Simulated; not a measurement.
**ScIr3: what symmetry allows forces and stress to be**

```yaml
crystal:
  lattice:
    - [3.92767, 0.00000, 0.00000]
    - [0.00000, 3.92767, 0.00000]
    - [0.00000, 0.00000, 3.92767]
  atoms:
    - { symbol: Sc, position: [0.00000, 0.00000, 0.00000] }
    - { symbol: Ir, position: [0.00000, 0.50000, 0.51146] }
    - { symbol: Ir, position: [0.50000, 0.50000, 0.00000] }
    - { symbol: Ir, position: [0.50000, 0.00000, 0.50000] }
```

The calculation used an electronic-structure code, DFT PBEsol, scalar-relativistic, plane waves, PAW.

Settings: cutoff 420 eV, Γ-centred mesh 10×10×10 on the computed 4-atom cell, Gaussian smearing of 0.10 eV; no spin polarisation.

This distorted cell has space group Pmm2, with 4 operations.

Question: Without a calculation: in which directions can each atom feel a force?

Answer: A force must be left unchanged by every operation that keeps its atom in place, so it lies in the space that those operations leave fixed. Atoms that the group maps onto each other feel forces of one size.
| atom | site symmetry | operations at the site | equivalent to atom | allowed force (Cartesian) |
| --- | --- | --- | --- | --- |
| Sc1 | mm2 | 4 | 1 | along (0.00, 0.00, 1.00) |
| Ir2 | mm2 | 4 | 2 | along (0.00, 0.00, 1.00) |
| Ir3 | mm2 | 4 | 3 | along (0.00, 0.00, 1.00) |
| Ir4 | mm2 | 4 | 4 | along (0.00, 0.00, 1.00) |

That leaves 4 independent force components of 12, tied by 1 condition that the forces sum to zero, so 3 remain. A relaxation in this cell that keeps the symmetry moves the atoms in these directions alone.

Question: And the stress tensor?

Answer: It must be invariant under the point group, which leaves 3 independent components: yz, xz, xy vanish.

Question: Do the computed values obey this?

Answer: Yes. Forces (eV/Å):
```
Sc1  0.000  0.000  0.219
Ir2  0.000  0.000 -0.432
Ir3  0.000  0.000  0.167
Ir4  0.000  0.000  0.046
```

Stress (GPa, compression positive, xx yy zz yz xz xy): -6.09 -6.11 -6.12 0.00 0.00 0.00. The program imposes the same operations on density, forces and stress, so this confirms the analysis and is no independent test of the calculation.

Spin–orbit coupling is left out, which can shift energies with elements as heavy as these. Spin polarisation was left out, and a magnetic state may lie lower.

The PBEsol single point behind this (4 atoms in its input) took 61 s of wall time on one thread (processor not recorded). Launch command: `dft run input.yaml --threads 1 --pin off --max-ram 1331MiB --backend cpu --events-out ev --progress --plain --runs-dir out`. The program was a development build.
